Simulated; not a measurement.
ZrSi (rock salt, Fm-3m) at seven volumes, HSE06 in a plane-wave PAW code, scaled uniformly. One row is withheld.

| V (Å³/atom) | P (GPa) |
|---|---|
| 17.671 | ? |
| 18.254 | 8.30 |
| 18.836 | 3.82 |
| 19.419 | 0.00 |
| 20.002 | -3.27 |
| 20.584 | -6.12 |
| 21.167 | -8.61 |

Task: Fit the shown pressures and predict the withheld one.

Result: P = (3/2)B₀(x^(7/2) − x^(5/2))[1 + (3/4)(B′ − 4)(x − 1)] with x = (V₀/V)^(2/3). Least squares on the six rows gives V₀ = 19.421 Å³/atom, B₀ = 118 GPa, B′ = 3.95. At V = 17.671, x = 1.0650 and P = 13.43 GPa. The run itself gave 13.49 GPa.

The cell is a constructed one: a structure type filled with these elements; neither database checked (COD, Materials Project) lists it. COD files the formula under space group No. 62, 63, so this cell is another polymorph or a model. Whether it is the stable phase at ambient conditions was not checked. Symmetry was held in the HSE06 relaxation; whether a distortion lowers the energy is not shown. The run is not spin-polarised. The hybrid run found no gap, on a coarse k-mesh.

Potentials: the later of the program's two PAW sets.
